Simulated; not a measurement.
AlZnInO$_{4}$ in space group R3m (No. 160; Pearson symbol hR7) at seven volumes, the unnamed program at the r²SCAN level (PAW), shape and atoms relaxed at each. One row is withheld.

```json
[
 {"V (Å³/atom)": "10.171", "P (GPa)": "21.58", "gap on the k-mesh (eV)": "2.79"},
 {"V (Å³/atom)": "10.506", "P (GPa)": "?", "gap on the k-mesh (eV)": "?"},
 {"V (Å³/atom)": "10.841", "P (GPa)": "6.07", "gap on the k-mesh (eV)": "2.53"},
 {"V (Å³/atom)": "11.177", "P (GPa)": "0.00", "gap on the k-mesh (eV)": "2.42"},
 {"V (Å³/atom)": "11.512", "P (GPa)": "-5.17", "gap on the k-mesh (eV)": "2.30"},
 {"V (Å³/atom)": "11.847", "P (GPa)": "-9.57", "gap on the k-mesh (eV)": "2.20"},
 {"V (Å³/atom)": "12.183", "P (GPa)": "-13.32", "gap on the k-mesh (eV)": "2.09"}
]
```

### Question
Fit the shown pressures and predict the withheld one.

### Answer
P = (3/2)B₀(x^(7/2) − x^(5/2))[1 + (3/4)(B′ − 4)(x − 1)] with x = (V₀/V)^(2/3). Least squares on the six rows gives V₀ = 11.177 Å³/atom, B₀ = 186 GPa, B′ = 4.35. At V = 10.506, x = 1.0421 and P = 13.18 GPa. The run itself gave 13.21 GPa.

### Question
Do the same for the gap.

### Answer
A parabola in y = ln(V/V₀) gives E_g = 2.42 + (-3.8)y + (1)y² eV; at y = -0.0619 that is 2.66 eV. The run gave 2.66 eV.

The cell is a constructed one: a structure type filled with these elements; neither database checked (COD, Materials Project) lists it. Its standing as an ambient phase is unchecked. The cell was relaxed with r²SCAN under the symmetry of its start; its stability against distortions is not shown here. Spin–orbit coupling is left out wherever it is not named.

Potentials: the earlier of the program's two PAW sets. The files were generated under PBE; for other functionals the program regenerates the frozen cores, and for LDA and PBEsol the local potential too.
